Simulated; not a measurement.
The relaxed structure here is a generated cell of RbAu: the first start was made by a random draw of sites in a space group, and the end was not matched to a known phase here, so it may be hypothetical. Known forms of RbAu include space group No. 221.

One stationary structure of RbAu. Space group P6₃/mmc (No. 194). Method: r2SCAN (plane waves to 500 eV, PAW, scalar-relativistic).

Space group P6₃/mmc (No. 194); a = b = 5.802 Å, c = 9.421 Å, α = β = 90.00°, γ = 120.00°

```tsv
atom	site	symmetry	x	y	z
Au	4f	3m.	0.3333	0.6667	0.1012
Rb	2d	-6m2	0.6667	0.3333	0.2500
Rb	2b	-6m2	0.0000	0.0000	0.2500
```

```json
{
  "volume_per_atom": "34.33 Å³",
  "density": "6.83 g/cm³",
  "band_gap": "zero (metallic)",
  "Density of states at the Fermi level": "about 0.14 states/eV/atom (0.05 eV Fermi–Dirac broadening, 9×9×5 k-mesh)",
  "shortest_distances": "Au–Au 2.80 Å; Au–Rb 3.31 Å; Rb–Rb 3.35 Å",
  "k-mesh": "9×9×5"
}
```

Band energies at high-symmetry points (eV from the Fermi level; labels of this space group; no spin-orbit coupling), from −5 eV up to 3.5 eV:

```json
[
 {"point": "Γ", "energies": "-4.88 -4.25 -4.25 -4.20 -4.14 -4.14 -3.69 -3.69 -3.68 -3.68 -3.65 -3.65 -3.64 -3.64 -3.57 -3.29 -3.13 -3.13 -3.10 -2.95 -2.95 -1.94 0.81 1.24 1.60 1.60 2.64 2.64 3.00 3.08 3.08 3.36 3.36"},
 {"point": "M", "energies": "-4.96 -4.90 -4.26 -4.24 -4.22 -4.07 -3.93 -3.79 -3.77 -3.66 -3.65 -3.64 -3.59 -3.48 -3.45 -3.43 -3.34 -3.26 -3.17 -3.00 -2.97 -2.93 -1.51 -0.79 -0.11 0.93 1.38 1.48 2.68 3.08 3.17 3.24"},
 {"point": "K", "energies": "-4.93 -4.93 -4.25 -4.21 -4.21 -4.08 -3.93 -3.82 -3.82 -3.68 -3.63 -3.63 -3.59 -3.44 -3.44 -3.37 -3.32 -3.26 -3.26 -2.97 -2.96 -2.96 -1.22 -1.22 0.05 0.91 0.91 1.29 3.24"},
 {"point": "A", "energies": "-4.94 -4.94 -4.22 -4.22 -4.22 -4.22 -4.16 -4.16 -3.74 -3.74 -3.74 -3.74 -3.55 -3.55 -3.55 -3.55 -3.16 -3.16 -3.05 -3.05 -3.05 -3.05 -1.17 -1.17 1.87 1.87 1.87 1.87 3.29 3.29"},
 {"point": "L", "energies": "-4.78 -4.78 -4.25 -4.25 -4.18 -4.18 -3.87 -3.87 -3.76 -3.76 -3.73 -3.73 -3.47 -3.47 -3.40 -3.40 -3.25 -3.25 -3.10 -3.10 -2.91 -2.91 -1.83 -1.83 1.04 1.04 1.36 1.36 2.60 2.60"},
 {"point": "H", "energies": "-4.78 -4.78 -4.23 -4.23 -4.19 -4.19 -3.85 -3.85 -3.82 -3.82 -3.70 -3.70 -3.43 -3.43 -3.41 -3.41 -3.25 -3.25 -3.13 -3.13 -2.88 -2.88 -1.83 -1.83 0.56 0.56 1.77 1.77 2.77 2.77"}
]
```

No spin polarisation in the result.

The run could not lose the symmetry of its start: the end is stationary, and may be a saddle point rather than a minimum.
